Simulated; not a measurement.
**Energy landscape near a BiPt3 structure**

Method: DFT PBEsol, scalar-relativistic, plane waves, PAW.

Settings: cutoff 420 eV, Γ-centred mesh 14×14×14 on the computed 4-atom cell, Gaussian smearing of 0.10 eV; no spin polarisation.

Reference cell:

```
CELL_PARAMETERS angstrom
-2.04628 2.04628 4.36583
2.04628 -2.04628 4.36583
2.04628 2.04628 -4.36583
ATOMIC_POSITIONS crystal
Bi 0.00000 0.00000 0.00000
Pt 0.75000 0.25000 0.50000
Pt 0.25000 0.75000 0.50000
Pt 0.50000 0.50000 0.00000
```

Each variant moves atoms of this cell by the vectors given, if any (Å), and then applies a symmetric strain (tensor components, Cartesian axes). The reference cell isn't relaxed at this level. Energies are per atom at zero smearing, counted from the lowest variant. Pressure is positive in compression.

1. strain (xx yy zz yz xz xy, %) -6.97 -6.97 2.03 0.00 0.00 0.00
2. strain (xx yy zz yz xz xy, %) 0.05 0.05 9.05 0.00 0.00 0.00
3. strain (xx yy zz yz xz xy, %) 0.79 0.79 -0.71 0.00 0.00 0.00

| variant | ΔE (meV/atom) | P (GPa) | space group |
| --- | --- | --- | --- |
| 1 | 90.2 | 20.07 | I4/mmm |
| 2 | 144.9 | -16.83 | I4/mmm |
| 3 | 0.0 | -8.93 | I4/mmm |

Spin–orbit coupling is left out, which can shift energies with elements as heavy as these.

Timing: 3 timed runs behind this (PBEsol single point; inputs of 4 atoms) took 47 to 65 s of wall time each, on one thread (processor not recorded). Launch command: `dft run input.yaml --threads 1 --pin off --max-ram 1331MiB --backend cpu --events-out ev --progress --plain --runs-dir out`. The program was a development build.
